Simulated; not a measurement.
NbN in space group P-6m2 (No. 187; Nb on 1f, N on 1c) at seven volumes, the unnamed program at the PBE level (PAW), shape and atoms relaxed at each. One row is withheld.

```tsv
V (Å³/atom)	P (GPa)
9.960	36.00
10.288	22.05
10.617	10.15
10.945	0.00
11.273	-8.65
11.602	?
11.930	-22.27
```

Fit the shown pressures and predict the withheld one.

P = (3/2)B₀(x^(7/2) − x^(5/2))[1 + (3/4)(B′ − 4)(x − 1)] with x = (V₀/V)^(2/3). Least squares on the six rows gives V₀ = 10.945 Å³/atom, B₀ = 311 GPa, B′ = 4.31. At V = 11.602, x = 0.9619 and P = -15.99 GPa. The run itself gave -16.01 GPa.

The workflow started from a Materials Project entry (that database holds measured and hypothetical structures alike); the Crystallography Open Database files this formula in space group No. 187, but the cells were not matched. It is not the phase usual at ambient conditions (space group No. 225). The cell was relaxed with PBE under the symmetry of its start; of distortions, only those at the zone centre were tested. No spin polarisation was allowed.

Potentials: the later of the program's two PAW sets.
